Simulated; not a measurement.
Structures of MoRh: which is lowest?

Plane-wave DFT with scalar-relativistic PAW potentials, cutoff 420 eV, Γ-centred meshes chosen by cell and gap, Gaussian smearing with energies taken to zero width. Every cell was relaxed (cell and atoms) in a run of its own, within the symmetry of its start. Functional: PBEsol.

Relaxed structures (starts from databases or built by putting these elements on another compound's sites):
A. Pmma, 4 atoms in the computed cell, a = 4.385 Å, b = 2.722 Å, c = 4.775 Å; sites (symmetry × multiplicity) Mo mm2 × 2, Rh mm2 × 2; start: built
B. P4/mmm, 2 atoms in the computed cell, a = 2.713 Å, c = 3.873 Å; sites (symmetry × multiplicity) Mo 4/mmm × 1, Rh 4/mmm × 1; start: built

Q: Rank them by energy. Could pressure change the order?

A:
```tsv
structure	group	E − E(lowest) (meV/atom)	V (Å³/atom)	gap on mesh (eV)
A	Pmma	0.0	14.25	0.00
B	P4/mmm	17.4	14.26	0.00
```

A is lowest, 17 meV/atom under B. The two lowest differ in volume by under 3 %, too little for a first-order estimate of what pressure does to that pair (other pairs aren't weighed here); with rigid cells even 3 % in favour of the higher one would need about 7 GPa. Other structures may lie lower than all of these, and vibrations aren't counted.

Run times: of two timed runs behind this (PBEsol cell relaxation; inputs of 2 to 4 atoms), the shorter needed 63 s of wall time and the longer 2.6 min, on one thread of Arm Neoverse V1 (where recorded). Some hosts were shared with other jobs. The program was a development build.
